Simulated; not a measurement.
**An Al vacancy in zincblende AlAs, 63 atoms, charge 0**

Level of theory: DFT, PBEsol, PAW, plane waves.

Command:

```sh
dft run in.yaml --threads 4 --pin off --max-ram 42750MiB --runs-dir r --events-out ev --progress --plain --backend cuda --devices 0, --max-vram 37GiB
```

The input less its lattice and atoms (starting moments on atoms near the defect: 3 μB in all):

```yaml
crystal:
  symmetry: { detect: false }
kpoints:
  mp_grid: { grid: [1, 1, 1], shift: [0.25, 0.25, 0.25] }
hamiltonian:
  xc: pbesol
magnetization:
  spin_polarized: true
scf:
  occupations: { method: fermi_dirac, width: 0.01 }
relax:
  f_tol: 0.03
  max_steps: 80
  escape_saddle: false
  adjacent_minimum: "off"
output:
  forces: true
  eigenvalues: true
  populations: true
```

Start:

```
Al As
1.0
    11.34820    0.00000    0.00000
     0.00000   11.34820    0.00000
     0.00000    0.00000   11.34820
Al As
31 32
Cartesian
  0.0443 0.0143 11.3463
  0.0115 0.0297 5.6992
  0.0076 5.6809 11.3450
  0.0020 5.6592 5.6628
  5.6486 11.3166 0.0076
  5.6759 0.0100 5.6898
  5.6842 5.6602 11.3208
  2.8346 2.8784 0.0020
  2.8606 2.8409 5.6716
  2.8473 8.5110 0.0092
  2.8424 8.4867 5.7091
  8.5651 2.8107 0.0091
  8.5214 2.8444 5.6704
  8.5053 8.4914 0.0049
  8.5200 8.5345 5.6649
  2.8618 11.3367 2.8896
  2.8462 0.0328 8.5346
  2.8224 5.6888 2.8317
  2.8242 5.6813 8.5000
  8.4787 11.3433 2.8272
  8.4889 0.0012 8.5056
  8.5282 5.6761 2.8291
  8.5261 5.7066 8.5262
  0.0093 2.8017 2.8742
  11.3339 2.8413 8.5065
  0.0144 8.5197 2.8255
  11.3231 8.5193 8.5221
  5.6842 2.8154 2.8213
  5.6907 2.8156 8.4871
  5.6664 8.5128 2.8187
  5.6885 8.5100 8.5129
  1.4080 1.4263 1.4338
  1.3888 1.3979 7.1130
  1.4213 7.0783 1.4354
  1.3763 7.0738 7.1036
  7.1142 1.4074 1.4327
  7.0768 1.4190 7.1052
  7.0999 7.0923 1.3901
  7.1014 7.0754 7.0754
  4.2712 4.2248 1.4290
  4.2920 4.2164 7.1200
  4.2576 9.9257 1.4030
  4.2601 9.9319 7.1143
  9.9445 4.2263 1.3890
  9.9525 4.2085 7.0987
  9.9424 9.9409 1.4109
  9.9335 9.9012 7.0807
  4.2881 1.4235 4.2870
  4.2108 1.4022 9.9415
  4.2667 7.0589 4.2172
  4.2869 7.0991 9.9133
  9.9752 1.3940 4.2485
  9.9501 1.4451 9.9246
  9.9576 7.1175 4.2520
  9.9305 7.0799 9.9340
  1.4108 4.2295 4.2693
  1.4185 4.2489 9.9153
  1.4408 9.8879 4.2790
  1.4506 9.9224 9.9273
  7.0862 4.2629 4.2514
  7.0811 4.2111 9.9319
  7.0678 9.9253 4.2612
  7.0897 9.9206 9.9347
```

Steps:

| step | energy less the first (eV) | largest force component (eV/Å) |
| --- | --- | --- |
| start | 0.000 | 0.603 |
| 1 | -0.427 | 0.258 |
| 2 | -0.558 | 0.208 |
| 3 | -0.570 | 0.121 |
| 4 | -0.588 | 0.032 |
| 5 | -0.589 | 0.016 |
| 6 | -0.589 | 0.010 |

A structure on the way, about -0.57 eV from the start:

```
Al As
1.0
    11.34820    0.00000    0.00000
     0.00000   11.34820    0.00000
     0.00000    0.00000   11.34820
Al As
31 32
Direct
  0.00064 0.00020 0.00080
  0.99922 0.99774 0.50353
  0.99915 0.50345 0.99897
  0.00046 0.49937 0.50031
  0.50375 0.99859 0.99901
  0.50038 0.99934 0.49984
  0.50048 0.49936 0.00051
  0.25153 0.25019 0.00027
  0.25224 0.25119 0.50135
  0.25216 0.74933 0.99956
  0.25590 0.74689 0.50174
  0.74962 0.25176 0.99973
  0.74751 0.25393 0.50346
  0.75131 0.75055 0.99872
  0.73961 0.73910 0.51170
  0.25085 0.99998 0.25047
  0.25214 0.99825 0.74972
  0.25357 0.50120 0.25304
  0.25647 0.50194 0.74683
  0.75068 0.99884 0.25223
  0.75182 0.99832 0.75123
  0.74677 0.50273 0.25557
  0.73935 0.51054 0.73973
  0.00038 0.25148 0.25153
  0.00037 0.25167 0.75004
  0.00004 0.74919 0.25224
  0.99964 0.74996 0.75044
  0.50068 0.25109 0.25178
  0.50214 0.25373 0.74843
  0.50192 0.74741 0.25496
  0.51257 0.73917 0.73988
  0.12575 0.12549 0.12563
  0.12608 0.12492 0.62630
  0.12613 0.62539 0.12554
  0.12602 0.62513 0.62536
  0.62665 0.12462 0.12524
  0.62616 0.12368 0.62613
  0.62578 0.62554 0.12505
  0.59854 0.59751 0.59817
  0.37525 0.37520 0.12554
  0.38212 0.37943 0.61682
  0.37598 0.87411 0.12651
  0.37958 0.87239 0.62712
  0.87463 0.37580 0.12714
  0.87362 0.37869 0.62747
  0.87600 0.87447 0.12580
  0.87285 0.87202 0.62461
  0.37513 0.12471 0.37506
  0.37645 0.12545 0.87472
  0.38321 0.61663 0.38214
  0.37923 0.62639 0.87354
  0.87439 0.12588 0.37622
  0.87597 0.12518 0.87558
  0.87367 0.62636 0.37912
  0.87281 0.62398 0.87220
  0.12656 0.37521 0.37538
  0.12731 0.37579 0.87446
  0.12686 0.87406 0.37593
  0.12559 0.87461 0.87542
  0.61767 0.37862 0.38062
  0.62770 0.37823 0.87349
  0.62771 0.87282 0.37862
  0.62499 0.87231 0.87269
```

End:

```
Al As
1.0
    11.34820    0.00000    0.00000
     0.00000   11.34820    0.00000
     0.00000    0.00000   11.34820
Al As
31 32
Direct
  0.00085 0.00020 0.00083
  0.99921 0.99839 0.50275
  0.99922 0.50229 0.99904
  0.00062 0.49945 0.50027
  0.50199 0.99819 0.99888
  0.50052 0.99952 0.50004
  0.50062 0.49926 0.00022
  0.25117 0.25084 0.00071
  0.25293 0.25162 0.50163
  0.25173 0.74939 0.99968
  0.25537 0.74702 0.50175
  0.75004 0.25107 0.99995
  0.74799 0.25342 0.50398
  0.75110 0.75018 0.99897
  0.74069 0.74116 0.50960
  0.25092 0.00010 0.25111
  0.25178 0.99900 0.75003
  0.25316 0.50144 0.25263
  0.25577 0.50190 0.74713
  0.74997 0.99912 0.25169
  0.75130 0.99821 0.75107
  0.74751 0.50359 0.25468
  0.74083 0.50860 0.74165
  0.00100 0.25150 0.25212
  0.00030 0.25111 0.75000
  0.00021 0.74937 0.25169
  0.99937 0.74976 0.75046
  0.50030 0.25054 0.25131
  0.50160 0.25286 0.74881
  0.50099 0.74821 0.25375
  0.51089 0.74070 0.74108
  0.12543 0.12539 0.12583
  0.12581 0.12463 0.62556
  0.12585 0.62471 0.12545
  0.12598 0.62502 0.62546
  0.62621 0.12430 0.12507
  0.62595 0.12376 0.62660
  0.62564 0.62587 0.12481
  0.60261 0.60039 0.60138
  0.37557 0.37510 0.12578
  0.38233 0.37881 0.61879
  0.37543 0.87436 0.12601
  0.37882 0.87299 0.62674
  0.87446 0.37518 0.12694
  0.87454 0.37765 0.62717
  0.87583 0.87460 0.12573
  0.87308 0.87196 0.62437
  0.37549 0.12482 0.37561
  0.37542 0.12532 0.87505
  0.38238 0.61806 0.38032
  0.37906 0.62612 0.87375
  0.87473 0.12591 0.37567
  0.87594 0.12518 0.87546
  0.87446 0.62646 0.37865
  0.87296 0.62358 0.87260
  0.12690 0.37537 0.37595
  0.12729 0.37543 0.87411
  0.12701 0.87369 0.37589
  0.12571 0.87444 0.87520
  0.62015 0.37747 0.37887
  0.62700 0.37690 0.87416
  0.62686 0.87330 0.37770
  0.62492 0.87231 0.87306
```

Self-consistency was reached.

Time: 21 s of wall time on one NVIDIA H100 with 4 processor threads, on a host shared with other runs; peak host memory 1.6 GiB.

Q: How much energy did the relaxation gain, and which atom moved most?

A: 0.59 eV in 6 steps, from a start with small random displacements; atom 39 (As) moved 0.45 Å, the median atom 0.04 Å (drift of the whole cell removed).

The moment started at 3 μB and ended at 1.0 μB; no other spin state is shown. The one k point has no symmetry partners, which can distort the end along one axis.
